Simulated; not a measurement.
Sc2Al and its competing phases

These are results of DFT PBE, scalar-relativistic, plane waves, PAW, not measurements. All cells share a 420 eV cutoff and Γ-centred k meshes spaced at most about 0.3 Å⁻¹ (about 0.25 or finer for metals, 2π included). Spin is collinear in cells that carry moments; the others ran without spin or lost their moments.

Formation energies are uncorrected and refer to the elements' standard structures at the same level.

All energies are static (0 K, no zero-point motion). Another magnetic order may lie lower.

The competitors are the elements and 5 reference phases of this chemical system (from databases or known types: Sc2Al, Sc3Al, ScAl, ScAl2, ScAl3), relaxed at the same level; other known phases may be missing.

The candidate was reached from: random cell.

```
Sc Al
1.0
     3.21959    0.00000    0.00000
    -1.60980    2.78825    0.00000
     0.00000    0.00000   14.86506
Sc Al
4 2
Direct
  0.66667 0.33333 0.84146
  0.66667 0.33333 0.15854
  0.00000 0.00000 0.65967
  0.00000 0.00000 0.34033
  0.00000 0.00000 0.00000
  0.33333 0.66667 0.50000
```

Task: Where does it stand against these competitors?

Result: Not the lowest form: another structure of the same formula lies lower. Its formation energy is -0.107 eV/atom. The lowest competing phase at this composition is this:

```csv
phase,space group,source,share of atoms,ΔE_f (eV/atom)
Sc2Al,P6_3/mmc (No. 194),Materials Project,1.0000,-0.350
```

The candidate lies 0.24 eV/atom above this phase. The candidate matches no cell in the subsets of the Crystallography Open Database and the Materials Project at hand. The margin is far too high for a likely synthesis. It carries parallel moments up to 0.3 μB.
